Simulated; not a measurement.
BaF₂:
```xyz
3
Lattice="0.0000 3.0686 3.0686 3.0686 0.0000 3.0686 3.0686 3.0686 0.0000" Properties=species:S:1:pos:R:3 pbc="T T T"
Ba     0.0000     0.0000     0.0000
F      1.5343     1.5343     1.5343
F      4.6029     4.6029     4.6029
```

PBEsol (plane waves, PAW) gives a gap of 6.82 eV without spin–orbit coupling, maximum on the K–Γ line, 36 % of the way from K, minimum at Γ.

Q: What happens when spin–orbit coupling is switched on?

A: The gap drops by 0.01 eV, to 6.81 eV; maximum on the K–Γ line, 36 % of the way from K, minimum at Γ.

Q: Give the electron effective mass with spin–orbit coupling.

A: 0.48 mₑ (isotropic).

Space group Fm-3m (fluorite). Symmetry was held in the PBEsol relaxation.

Potentials: the earlier of the program's two PAW sets. The files were generated under PBE; for other functionals the program regenerates the frozen cores, and for LDA and PBEsol the local potential too.
